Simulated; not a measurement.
**What DFT gives for LuZn2**

```xyz
6
Lattice="0.0000 3.8730 3.8730 3.8730 0.0000 3.8730 3.8730 3.8730 0.0000" Properties=species:S:1:pos:R:3 pbc="T T T"
Lu    0.0000    0.0000    0.0000
Lu    1.9365    1.9365    1.9365
Zn    4.8413    4.8413    4.8413
Zn    4.8413    2.9047    2.9047
Zn    2.9048    2.9048    4.8413
Zn    2.9047    4.8413    2.9048
```

Level: PBE, no spin polarisation; 420 eV; 8×8×8 Γ-centred mesh; fermi-dirac occupations (width 0.1 eV); the program, fixed geometry.

(1) Which element gives electrons and which takes them?

(2) Is it stable against the elements?

(3) What does the stress say?

(4) What do density and ELF say about some of the short contacts?

(5) What happens at the Fermi level?

Origin: a known structure type with other elements, at an estimated volume, so it need not be a known compound.

Results:

(1) Bader charges in e: Lu +1.25, Zn -0.62. In the mean Lu gives up most and Zn takes most.

(2) -0.31 eV an atom against the elements' usual phases (free molecules for gases, crystals otherwise, with no correction for O₂ or N₂), so it is bound against them; other compounds may still compete. Relaxing would lower it.

(3) The pressure is -3.1 GPa (compression positive), so with the atoms held at these fractions the cell would first shrink.

(4) Zn–Zn at 2.74 Å: least valence density 0.21 e/Å³ and ELF 0.29 there. Lu–Zn at 3.21 Å: least valence density 0.14 e/Å³ and ELF 0.20 there. Lu–Lu at 3.35 Å: least valence density 0.10 e/Å³ and ELF 0.11 there. Both are smooth PAW fields, read partly inside the augmentation spheres.

(5) It is a metal, with about 3.7 states/eV a cell as the mean within 0.25 eV of the Fermi level.

Run time: the run behind this (6 atoms in its input) took 43 s on one thread (processor not recorded). The program was a development build.
